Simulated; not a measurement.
# BaIrO3, a strained cell with displaced atoms

```
Ba Ir O
1.0
     4.16078    0.23115    0.02815
     0.23115    3.93662   -0.02962
     0.02815   -0.02962    3.90731
Ba Ir O
1 1 3
Direct
  0.49808 0.50562 0.48342
  0.99718 0.00667 0.99722
  0.00362 0.51628 0.01162
  0.50172 0.01434 0.00154
  0.00143 0.99446 0.50371
```

Level: PBE, spin-orbit coupling; 420 eV; 4×5×5 (shifted by 0, 0, 0.5 steps) mesh; gaussian occupations (width 0.0777 eV); the program, fixed geometry.

The state carries no moments; the state need not be the lowest.

Formation energy: -1.44 eV an atom against the elements' usual phases (free molecules for gases, crystals otherwise, with no correction for O₂ or N₂), so it is bound against them; other compounds may still compete. Relaxing would lower it.
Stress: The pressure is 12.4 GPa (compression positive), so with the atoms held at these fractions the cell would first expand; the forces are large, so a full relaxation may end otherwise. The principal stresses 2.2, 14.1, 20.9 GPa differ, so its shape would change too.
Charges: Bader charges in e: Ba +1.54, Ir +1.71, O -1.10 to -1.07. In the mean Ir gives up most and O takes most.
At the Fermi level: It is a metal, with about 3.1 states/eV a cell as the mean within 0.25 eV of the Fermi level, mostly Ir d (55 %) and O p (39 %).

Origin: a strained cell with displaced atoms, so it need not be a known compound. Caveats: correlation that this level lacks may open a gap in such a compound; the k mesh is coarse if the cell is a metal; the SCF threshold is loose for a stress.

Timing: the run behind this (5 atoms in its input) took 2.2 min (wall time) on 2 threads (processor not recorded). The command was `dft run input.yaml --threads 2 --pin off --max-ram 5120MiB --backend cpu --events-out ev --progress --plain --runs-dir out`. The program was a development build.
